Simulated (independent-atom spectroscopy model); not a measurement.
Calculated: angle-resolved photoelectron peak ratio of a uniform film on a substrate, with effective attenuation lengths from TPP-2M inelastic mean free paths (nominal band gaps) corrected for elastic scattering by the single-scattering albedo, Dirac-Hartree-Slater cross sections, magic-angle geometry in the dipole approximation. Angles are from the surface normal. Film Ni (8.82 g/cm³) on Si (2.33 g/cm³), photon energy 1486.7 eV, peaks Ni 2p3/2 (film) and Si 2s (substrate).

Attenuation lengths: 0.819 nm for the film peak in the film, 1.55 nm for the substrate peak in the film and 2.75 nm in the substrate.

Q: The model is R = R∞·[1 − exp(−d/(L_f cos θ))]/exp(−d/(L_s cos θ)), with L_f and L_s the lengths of the film and substrate peaks in the film, and R∞ = 7.999 the ratio of the two bulk signals. How thick is the film?

| emission angle (°) | film/substrate ratio |
| --- | --- |
| 0 | 33.2 |
| 10 | 34.1 |
| 20 | 36.9 |
| 30 | 42.7 |
| 40 | 54.2 |
| 45 | 64.2 |
| 50 | 79.7 |
| 55 | 106 |

A: d = 2.3 nm. At normal emission 1 − exp(−d/L_f) = 0.940 and exp(−d/L_s) = 0.226, which gives R ≈ 33.2.
